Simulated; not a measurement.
## From formation energies to a reaction energy: Zn4S3O

Level of theory: DFT PBE, scalar-relativistic, plane waves, PAW. All cells share a 420 eV cutoff and Γ-centred k meshes spaced at most about 0.3 Å⁻¹ (about 0.25 or finer for metals, 2π included). No spin polarisation.

The zero of energy is the elements' standard structures at the same level (O₂ as a molecule); no fitted shifts are applied.

All energies are static (0 K, no zero-point motion). The reference form of S is held partly by dispersion forces, which this level lacks.

A trial structure of Zn4S3O (reached from: S and O ordered on rock salt sites; relaxed: space group Cmmm (No. 65), a = 7.039 Å, b = 9.656 Å, c = 3.557 Å) has a formation energy of -0.582 eV/atom. At its composition the lowest mixture among the elements and 12 reference phases computed alike (others may be missing) consists of these:

```csv
phase,source,ΔE_f (eV/atom)
ZnO (P6_3mc),Materials Project,-1.424
ZnS (F-43m),COD,-0.822
```

Problem. Write the balanced decomposition and find its energy per atom, per formula unit and per mole of formula units.

Solution. Balancing Zn, S and O gives Zn4S3O → ZnO + 3 ZnS. The left side holds 8 atoms, and the products take 2/8 (ZnO) and 6/8 (ZnS) of them. The mixture therefore lies at 2/8 × (-1.424) + 6/8 × (-0.822) = -0.973 eV/atom. The reaction energy is -0.973 − (-0.582) = -0.391 eV/atom. Times 8 atoms that is -3.128 eV per Zn4S3O, and times 96.485 it is -302 kJ per mole of Zn4S3O. Decomposition is downhill, so the trial structure is unstable against this mixture.
